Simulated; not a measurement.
**Question.** Each is relaxed and computed with r²SCAN (plane waves, PAW). Which is the only metal?
A) SrTiO3, cubic perovskite
B) BaTiO3, P4mm (Ba on 1b, Ti on 1a, O on 2c, O on 1a)
C) TiO2, P2_1/c (Ti on 4e, O on 4e, O on 4e)
D) Ti2AlC, P6_3/mmc (Ti on 4f, Al on 2d, C on 2a)

**Answer.** D, Ti2AlC, P6_3/mmc (Ti on 4f, Al on 2d, C on 2a). Ti2AlC: metal; TiO2: gap 2.70 eV (indirect); BaTiO3: gap 2.23 eV (indirect); SrTiO3: gap 2.27 eV (indirect). Not the usual ambient phase: TiO2, P2_1/c (Ti on 4e, O on 4e, O on 4e). Standing as an ambient phase not checked: Ti2AlC, P6_3/mmc (Ti on 4f, Al on 2d, C on 2a). Unstable at this level: BaTiO3, P4mm (Ba on 1b, Ti on 1a, O on 2c, O on 1a); SrTiO3, cubic perovskite. All cells were relaxed under the symmetry of their starts (and spin orders); stability against distortions was not tested throughout. Rows with no word on spin ran without spin polarisation. Spin–orbit coupling is left out wherever it is not named.

Potentials: the earlier of the program's two PAW sets. The files were generated under PBE; for other functionals the program regenerates the frozen cores, and for LDA and PBEsol the local potential too.
